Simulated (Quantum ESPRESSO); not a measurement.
```xyz
12
Lattice="6.0094 0.0195 0.0195 0.0195 6.0094 0.0195 0.0195 0.0195 6.0094" Properties=species:S:1:pos:R:3 pbc="T T T"
C     -0.1408    -0.1408    -0.1408
C      3.0531    -0.0011     3.0679
C      3.0679     3.0531    -0.0011
C     -0.0011     3.0679     3.0531
S      0.7572     0.7572     0.7572
O      5.2320     5.2320     5.2320
O      2.4143     5.2715     3.7131
O      3.7007     0.7398     2.4345
O      3.7131     2.4143     5.2715
O      2.4345     3.7007     0.7398
O      5.2715     3.7131     2.4143
O      0.7398     2.4345     3.7007
```
The cell was made here from a computed Materials Project entry: one of 8 O replaced by S, cell and atoms relaxed (PBE without dispersion, pw.x of a modified build of Quantum ESPRESSO, symmetry kept). The parent is CO2 in Pa-3; whether this form has been observed was not checked. The swapped cell is a model, not a known phase. Stability against distortions was not tested.

A lattice sum over point charges, one formal value an element (C +4, O -2, S -2), with no Sternheimer factor, costs far less than a self-consistent run. Taken along the main axis of each site's self-consistent tensor, it gives:

```json
[
 {"site": "C1 (atom 1)", "V along that axis, point charges (a.u.)": "-0.506"},
 {"site": "C2 (atoms 2, 3, 4)", "V along that axis, point charges (a.u.)": "-0.716"},
 {"site": "S (atom 5)", "V along that axis, point charges (a.u.)": "0.293"},
 {"site": "O1 (atom 6)", "V along that axis, point charges (a.u.)": "0.717"},
 {"site": "O2 (atoms 7, 9, 11)", "V along that axis, point charges (a.u.)": "0.708"},
 {"site": "O3 (atoms 8, 10, 12)", "V along that axis, point charges (a.u.)": "0.705"}
]
```

How do the values of the PAW reconstruction of the field gradient on a scalar-relativistic PBE ground state (Quantum ESPRESSO, JTH datasets) compare?


```tsv
site	Vzz, PAW (a.u.)	PAW over point charges
C1	-0.501	1.0
C2	-0.513	0.7
S	1.583	5.4
O1	0.346	0.5
O2	0.718	1.0
O3	0.718	1.0
```
  Cores are frozen. Against all-electron runs on small test molecules, this scheme's |Vzz| missed by +9 % on C, −3 % on S, −2 to +6 % on O.
